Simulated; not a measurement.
ZnO and its competing phases

Computed with DFT PBE, scalar-relativistic, plane waves, PAW. All cells share a 420 eV cutoff and Γ-centred k meshes spaced at most about 0.3 Å⁻¹ (2π included). No spin polarisation.

The zero of energy is the elements' standard structures at the same level (O₂ as a molecule); no fitted shifts are applied.

Temperature and zero-point effects are left out. Weakly bound directions are ill-defined at this level, which has no dispersion term (P4/nmm), and this can change margins and order among such cells.

The competitors are the elements and 3 reference phases of this chemical system (from databases or known types: Zn5O12, ZnO, ZnO2), relaxed at the same level; other known phases may be missing.

The candidate was reached from: random cell.

```cif
data_structure
_symmetry_space_group_name_H-M 'P4/nmm:1'
_symmetry_Int_Tables_number 129
_cell_length_a 3.8479
_cell_length_b 3.8479
_cell_length_c 3.5260
_cell_angle_alpha 90.000
_cell_angle_beta 90.000
_cell_angle_gamma 90.000
_cell_volume 52.21
loop_
_atom_site_label
_atom_site_type_symbol
_atom_site_symmetry_multiplicity
_atom_site_Wyckoff_symbol
_atom_site_fract_x
_atom_site_fract_y
_atom_site_fract_z
_atom_site_occupancy
Zn1 Zn 2 b 0.00000 0.00000 0.50000 1
O1 O 2 c 0.00000 0.50000 0.68466 1
```

Question: Is it stable, and against what?

Answer: Not the lowest form: another structure of the same formula lies lower. Its formation energy is -1.097 eV/atom. The lowest competing phase at this composition is this:

| phase | space group | source | share of atoms | ΔE_f (eV/atom) |
| --- | --- | --- | --- | --- |
| ZnO | P6_3mc (No. 186) | COD | 1.0000 | -1.424 |

The candidate lies 0.33 eV/atom above this phase. The candidate matches no cell in the subsets of the Crystallography Open Database and the Materials Project at hand. The margin is far too high for a likely synthesis.
